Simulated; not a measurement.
Input:

Input:
```yaml
crystal:
  lattice:
    - [6.7872974781, 0.0, 0.0]
    - [0.0, 6.720096513, 0.0]
    - [0.0, 0.0, 26.0]
  periodic: [true, true, false]
  atoms:
    - { symbol: Pt, position: [0.0, 0.0, 0.5] }
    - { symbol: Pt, position: [0.5, 0.5, 0.5] }
    - { symbol: Sb, position: [0.1432773462, 0.6432773462, 0.5] }
    - { symbol: Sb, position: [0.8567226538, 0.3567226538, 0.5] }
    - { symbol: Sb, position: [0.6432773462, 0.8567226538, 0.5] }
    - { symbol: Sb, position: [0.3567226538, 0.1432773462, 0.5] }
kpoints:
  mp_grid: { grid: [10, 10, 1] }
basis: { xc_grid: 2 }
hamiltonian:
  xc: pbe
  pseudopotentials: { kind: paw }
scf:
  occupations: { method: gaussian, width: 0.05 }
relax:
  f_tol: 0.005
  max_steps: 150
output:
  eigenvalues: true
  stress: true
  write_potential: true
  volumetric_format: []
```

Output (shortened):

```
WARN output.stress: scf.convergence.dr2_threshold = 2.5e-8 eV (the default of a walk held to its f_tol) is looser than the 6e-10 eV advised for a printed …
Relaxation: its limit of steps is 150 (relax.max_steps)
Pseudopotentials: kind: paw
Pseudopotential: Pt, paw, valence charge 18
Pseudopotential: Sb, paw, valence charge 15
Functional definition: PBE
Crystal: 6 atoms, lattice volume = 1185.894 Å³
Basis set: ecut = 420 eV, 23155 PW (Γ), exchange–correlation on 96×90×360 points (8 copies of the dense FFT grid, shifted against one another)
Bands: 58, of which v1, the nominal top of the filled ones, is band 48 counted from 1 (47 counted from 0)
Symmetry: 8 space group operations
Space group: Pbam (ITA 55), of the structure as read, at distance tolerance 1.1e-4 Å
k-points: 36 of 100
Initial wavefunctions: pseudopotential atomic-orbital guess
Eigensolver: davidson
Functional: x = pbe(κ = 0.804, μ = 0.2195149727645171), c = pbe(β = 0.06672455060314922)
all-band conjugate gradients solve this SCF's bands
SCF 1 converged in 9 iterations: F = -50983.558062 eV  dr2 = 9.08e-11
relax step   1: F+E_penalty+E_count = -50983.55806176 eV  Δ(F+E_penalty+E_count) = +0.000e0 eV  max|allowed force component| = 8.867e-2 eV/Å  Δτ_max = 0.0000 Å  (9 SCF iters, dr2 threshold 6.25e-7 eV, accepted)
density extrapolation: transplant  |δρ|_rms = 1.187e-2 e/Å³  SAD shift = 1.666e-2 e/Å³
Crystal: 6 atoms, lattice volume = 1185.894 Å³
Initial density: handed on by an earlier stage of this run
Initial wavefunctions: those handed on with the density
SCF 2 converged in 6 iterations: F = -50983.557610 eV  dr2 = 1.89e-8
relax step   2: F+E_penalty+E_count = -50983.55760965 eV  Δ(F+E_penalty+E_count) = +4.521e-4 eV  max|allowed force component| = 1.108e-1 eV/Å  Δτ_max = 0.0143 Å  (6 SCF iters, dr2 threshold 4.91e-7 eV, rejected (line search))
density extrapolation: transplant  |δρ|_rms = 1.188e-2 e/Å³  SAD shift = 9.059e-3 e/Å³
Crystal: 6 atoms, lattice volume = 1185.894 Å³
SCF 3 converged in 5 iterations: F = -50983.559338 eV  dr2 = 7.78e-8
relax step   3: F+E_penalty+E_count = -50983.55933770 eV  Δ(F+E_penalty+E_count) = -1.276e-3 eV  max|allowed force component| = 1.769e-3 eV/Å  Δτ_max = 0.0067 Å  (5 SCF iters, dr2 threshold 1.00e-7 eV, accepted)
Crystal: 6 atoms, lattice volume = 1185.894 Å³
SCF 4 converged in 3 iterations: F = -50983.559338 eV  dr2 = 1.36e-9
relax step   4: F+E_penalty+E_count = -50983.55933775 eV  Δ(F+E_penalty+E_count) = -4.814e-8 eV  max|allowed force component| = 1.783e-3 eV/Å  Δτ_max = 0.0000 Å  (3 SCF iters, accepted)
WARN: The output density's exchange-correlation potential varies sharply where the density is thin …
SCF converged after 3 iterations
Stability not checked: this state was not tested for a lower state beside it, because too few of the mixer's solves of this state at the end of the SCF gave a …
Free energy (F): -50983.559338 eV
Harris-Foulkes:  -50983.559338 eV  (|F-HF|=1.21e-8)
Internal energy: -50983.557587 eV  (E = F + TS)
E sigma→0 (E₀):  -50983.558463 eV
Entropy (-TS):   -0.001750 eV (-0.292 meV/atom)
Fermi energy:    -4.997472 eV
--- Per-component energies (eV) ---
  E_band       = -2813.062001
  E_kinetic    = 2101.693029
  E_local      = -117841.593377  (includes V_loc(G=0)·N_el)
  E_nonlocal   = 1852.640793
  E_hartree    = 57312.955641
  E_xc         = -1073.598468
  E_vxc        = -985.452016  (∫ρ·V_xc dr)
  E_paw        = -37215.764546  (= ΣΔE_a)
  E_vpaw       = -2566.264204  (= ΣTr[D̂ρ^β])
  E_aug_tail   = 0.000382  (compensation charges beyond the density's cutoff)
  E_ewald      = 43880.108958
  E_smearing   = -0.001750  (= −TS)
  E_closure    =  0.000000  (closes the sum)
  Σ components = -50983.559338   (vs F -50983.559338, Δ=0.00e0)
--- Forces (eV/Å), atoms counted from 1 ---
  atom   1  Pt     0.00000000     0.00000000     0.00000000
  atom   2  Pt     0.00000000     0.00000000     0.00000000
  atom   3  Sb    -0.00178279    -0.00143444     0.00000000
  atom   4  Sb     0.00178279     0.00143444     0.00000000
  atom   5  Sb    -0.00178279     0.00143444     0.00000000
  atom   6  Sb     0.00178279    -0.00143444     0.00000000
  max |Σ_I F_I| component: 0.00e0 eV/Å
--- 2D stress c σ (N/m, compression-positive) ---
       -0.881768       0.000000       0.000000
        0.000000      -0.325461       0.000000
        0.000000       0.000000       0.000000
  P = ½ c Tr σ = -0.6036 N/m
  The stress holds the Pulay correction. Without it, at fixed plane waves: P = -0.6223 N/m
  The stress includes an estimate of the error left by incomplete SCF convergence (largest component 0.0002 N/m; it does not cover the PAW one-centre terms).
--- Band table (eV; the first three rows and the last of 36) ---
  k-point 0: bands = ["-103.0730", "-103.0729", "-57.5363", "-57.5352", "-57.5255", "-57.5244", "-56.8897", "-56.8897", "-33.9848", "-33.9844", "-33.8966", "-33.8911", "-33.8389", "-33.8367", "-33.8201", "-33.8200", "-33.8192", "-33.8192", "-33.8077", …
  k-point 1: bands = ["-103.0730", "-103.0729", "-57.5362", "-57.5352", "-57.5255", "-57.5245", "-56.8897", "-56.8897", "-33.9848", "-33.9844", "-33.8965", "-33.8913", "-33.8398", "-33.8365", "-33.8212", "-33.8202", "-33.8194", "-33.8174", "-33.8076", …
  k-point 2: bands = ["-103.0730", "-103.0729", "-57.5362", "-57.5353", "-57.5254", "-57.5245", "-56.8897", "-56.8897", "-33.9847", "-33.9844", "-33.8961", "-33.8917", "-33.8416", "-33.8360", "-33.8238", "-33.8215", "-33.8181", "-33.8148", "-33.8072", …
  k-point 35: bands = ["-103.0729", "-103.0729", "-57.5358", "-57.5358", "-57.5249", "-57.5249", "-56.8897", "-56.8897", "-33.9841", "-33.9841", "-33.8941", "-33.8941", "-33.8441", "-33.8441", "-33.8309", "-33.8309", "-33.8069", "-33.8069", "-33.8066", …
  ° read free of the cell's end (the report's vacuum.weakly_bound_levels)
  band table: 58 of 58 bands, residual norms ≤ 1.0e-3 eV
--- Relaxed structure (4 steps of the walk, 3 accepted, 0 SCFs on fresh bases) ---
  F+E_penalty+E_count = -50983.55933775 eV   max|allowed force component| = 1.783e-3 eV/Å
  cell:  # Å, volume = 1185.8936 Å³
    - [6.7872974781, 0.0, 0.0]
    - [0.0, 6.720096513, 0.0]
    - [0.0, 0.0, 26.0]
  atoms:
    - { symbol: Pt, position: [0.0, 0.0, 0.49999999999999994] }
    - { symbol: Pt, position: [0.5, 0.49999999999999994, 0.49999999999999994] }
    - { symbol: Sb, position: [0.1436901493714838, 0.6423781773000723, 0.49999999999999994] }
    - { symbol: Sb, position: [0.8563098506285162, 0.3576218226999277, 0.49999999999999994] }
    - { symbol: Sb, position: [0.6436901493714838, 0.8576218226999276, 0.49999999999999994] }
    - { symbol: Sb, position: [0.35630985062851617, 0.1423781773000723, 0.49999999999999994] }
```

Cost: very roughly 10 core-minutes on shared cores.

This run is a variant of the relaxed cell: strain +1 % along x, +0 % along y, atoms relaxed.

The layer was typed in or built on a layer type; whether it exists free-standing was not checked. It is flat by the symmetry kept. The strained cell keeps its size and symmetry.

Potentials: the later of the program's two PAW sets.

The program is a plane-wave DFT code.
